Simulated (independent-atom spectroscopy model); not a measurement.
X-ray reflectivity of TiO₂ / Si

Model calculation of the specular X-ray reflectivity by Parratt recursion with Névot-Croce roughness and Henke factors; no beam divergence or background; θ is the grazing angle of incidence, not 2θ. Photon energy 17479.3 eV; layers from the top.

| layer | density (g/cm³) | thickness (nm) | roughness of its top (nm) |
| --- | --- | --- | --- |
| TiO₂ | 4.11 | 2.68 | 0.72 |
| Si | 2.33 | substrate | 0.23 |

(θ (°), log₁₀ R): (0.100, -0.02), (0.150, -1.31), (0.200, -1.78), (0.250, -2.13), (0.300, -2.43), (0.350, -2.71), (0.400, -2.99), (0.450, -3.29), (0.500, -3.61), (0.550, -3.96), (0.600, -4.36), (0.650, -4.84), (0.700, -5.45), (0.750, -6.07), (0.800, -5.93), (0.850, -5.68), (0.900, -5.58), (0.950, -5.56), (1.000, -5.60), (1.050, -5.68), (1.100, -5.79), (1.150, -5.91), (1.200, -6.04), (1.250, -6.17), (1.300, -6.30), (1.350, -6.41), (1.400, -6.51), (1.450, -6.61), (1.500, -6.70), (1.550, -6.78), (1.600, -6.87), (1.650, -6.96), (1.700, -7.04), (1.750, -7.13), (1.800, -7.22), (1.850, -7.31), (1.900, -7.39), (1.950, -7.48), (2.000, -7.57), (2.050, -7.66), (2.100, -7.75), (2.150, -7.83), (2.200, -7.92), (2.250, -8.01), (2.300, -8.10), (2.350, -8.18), (2.400, -8.27), (2.450, -8.36), (2.500, -8.45), (2.550, -8.54), (2.600, -8.63), (2.650, -8.72), (2.700, -8.81), (2.750, -8.91), (2.800, -9.00)

The reflectivity stays below one half from 0.15° on. Away from its ends the grid shows 1 minimum deeper than 0.02 in log₁₀ R, and log₁₀ R is -9.0 at 2.8°.
